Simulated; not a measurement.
MgSe (zinc blende, space group No. 216) at seven volumes, the unnamed program at the LDA level (PAW), scaled uniformly. One row is withheld.

| V (Å³/atom) | P (GPa) | gap on the k-mesh (eV) |
|---|---|---|
| 23.023 | 5.82 | 2.98 |
| 23.782 | 3.58 | 2.83 |
| 24.541 | ? | ? |
| 25.300 | 0.01 | 2.55 |
| 26.059 | -1.41 | 2.42 |
| 26.818 | -2.62 | 2.30 |
| 27.577 | -3.67 | 2.18 |

Question: Fit the shown pressures and predict the withheld one.

Answer: Third-order Birch–Murnaghan: P = (3/2)B₀(x^(7/2) − x^(5/2))[1 + (3/4)(B′ − 4)(x − 1)] with x = (V₀/V)^(2/3). Least squares on the six rows gives V₀ = 25.305 Å³/atom, B₀ = 50.82 GPa, B′ = 4.07. At V = 24.541, x = 1.0206 and P = 1.66 GPa. The run itself gave 1.65 GPa.

Question: Do the same for the gap.

Answer: A parabola in y = ln(V/V₀) gives E_g = 2.55 + (-4.4)y + (1)y² eV; at y = -0.0307 that is 2.69 eV. The run gave 2.68 eV.

Space group F-43m (zinc blende). The workflow started from a Materials Project entry (that database holds measured and hypothetical structures alike); the Crystallography Open Database copy checked does not list it. COD files the formula under space group No. 225. Whether it is the stable phase at ambient conditions was not checked. The LDA relaxation kept the symmetry of its start; whether a distortion lowers the energy is not shown. Spin–orbit coupling is left out wherever it is not named.

Potentials: the later of the program's two PAW sets.
